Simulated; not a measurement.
LaNbO₄:
```
LaNbO4
1.0
   -2.68497     2.68497     5.74922
    2.68497    -2.68497     5.74922
    2.68497     2.68497    -5.74922
La Nb O
2 2 8
Cartesian
  0.00000   0.00000   0.00000
  0.00000   2.68497   2.87461
  0.00000   0.00000   5.74922
  2.68497   0.00000   2.87461
  0.88122   1.30559   4.74787
  1.37938   0.88122   1.87326
  1.80375   1.37938  -1.00135
  1.30559   1.80375   7.62248
  1.80375  -1.30559   3.87597
  1.30559  -0.88122   6.75058
  0.88122   3.99056  -1.87326
  1.37938   3.56619   1.00135
```

Tensor components refer to the Cartesian frame of this cell.

Task: Give the high-frequency dielectric tensor and the Born effective charge tensors of the independent atoms from DFPT, plane-wave PAW PBEsol.

Result: 
ε∞:
```
4.84  0.00  0.00
0.00  4.84  0.00
0.00  0.00  4.62
```
Z* of atom 1 (La), rows: field, columns: displacement, in e:
```
 4.74   0.26   0.00
-0.26   4.74   0.00
 0.00   0.00   4.50
```
Z* of atom 3 (Nb), rows: field, columns: displacement, in e:
```
 5.24  -0.28   0.00
 0.28   5.24   0.00
 0.00   0.00   4.91
```
Z* of atom 5 (O), rows: field, columns: displacement, in e:
```
-2.20  -0.95   0.40
-0.96  -2.79   0.92
 0.29   0.97  -2.35
```

Space group I4_1/a. The first step of the workflow began from a Materials Project structure, measured or hypothetical; the Crystallography Open Database files this formula in space group No. 88, but the cells were not matched. Whether it is the stable phase at ambient conditions was not checked. The cell was relaxed with PBEsol under the symmetry of its start. At this level the phase is mechanically unstable. The run is not spin-polarised. Scalar-relativistic: spin–orbit coupling is off unless named, which matters more the heavier the elements.

Potentials: the later of the program's two PAW sets.
